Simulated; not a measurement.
BN (rock salt), relaxed and computed with several functionals (plane waves, PAW). Much of their spread follows the volume that each gives.

| functional | V (Å³/atom) | K_Hill (GPa) |
|---|---|---|
| LDA | 5.18 | ? |
| PBEsol | 5.28 | 399 |
| PBE | 5.38 | 379 |
| r²SCAN | 5.32 | 397 |

Problem. Fit a straight line to ln K against ln V and predict the withheld value.

Solution. Least squares on the 3 shown rows: ln K = -2.85 × ln V + (10.737), with a scatter of 1 %. For LDA this gives 424. The run itself gave 416, further off than the scatter of the fitted rows. But LDA's volume lies outside the fitted range, and a line through three closely spaced points extrapolates with a larger uncertainty than that scatter, so this miss alone doesn't show that LDA departs from the trend.

Constructed cells (a structure type filled with these elements, in neither database checked): BN, rock salt. Not the usual ambient phase: BN, rock salt. Unstable at this level: BN, rock salt with LDA; BN, rock salt with PBEsol; BN, rock salt with PBE; BN, rock salt with r²SCAN. All cells were relaxed under the symmetry of their starts (and spin orders); stability against distortions was not tested throughout.

Potentials: the later of the program's two PAW sets.

The program is a plane-wave DFT code.
